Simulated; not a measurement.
Ge3H2:
```
CELL_PARAMETERS angstrom
      4.06608     0.00000     0.00000
      0.00000     5.74467     0.00000
      0.00000     0.00000    39.00000
ATOMIC_POSITIONS crystal
  Ge 0.75000 0.87861 0.44904
  Ge 0.25000 0.12139 0.44904
  Ge 0.25000 0.37566 0.50000
  Ge 0.75000 0.62434 0.50000
  Ge 0.75000 0.87861 0.55096
  Ge 0.25000 0.12139 0.55096
  H  0.75000 0.72320 0.41637
  H  0.25000 0.27680 0.41637
  H  0.75000 0.72320 0.58363
  H  0.25000 0.27680 0.58363
```
Free-standing layer in the xy plane with vacuum along z and no interaction between images.

Relaxed with PBE. Special points in fractions of this cell's reciprocal vectors: Γ (0.000, 0.000, 0.000); X (0.500, 0.000, 0.000); S (0.500, 0.500, 0.000); Y (0.000, 0.500, 0.000).

Problem. List the band energies nearest the valence-band maximum at these points for the unnamed program at the PBE level (PAW).

Solution. In eV from the valence-band maximum; about four levels below and three above (degenerate sets whole), none deeper than 8.9 eV; points with the same levels are listed once.

| k | below | above |
|---|---|---|
| Γ | -1.41 -1.08 -0.98 0.00 | 1.52 1.59 2.22 |
| X | -2.92 -2.92 -1.99 -1.99 | 1.99 1.99 2.45 2.45 |
| S | -2.23 -2.23 -1.77 -1.77 | 2.10 2.10 3.92 3.92 |
| Y | -1.37 -1.27 -1.08 -1.01 | 1.08 1.55 1.91 |

Space group Pmma (H-ended (110) sheet of 3 planes). The layer was typed in or built on a layer type; whether it exists free-standing was not checked. The cell was relaxed with PBE under the symmetry of its start; its stability against distortions is not shown here. Scalar-relativistic: spin–orbit coupling is off unless named, which matters more the heavier the elements.

Potentials: the later of the program's two PAW sets.
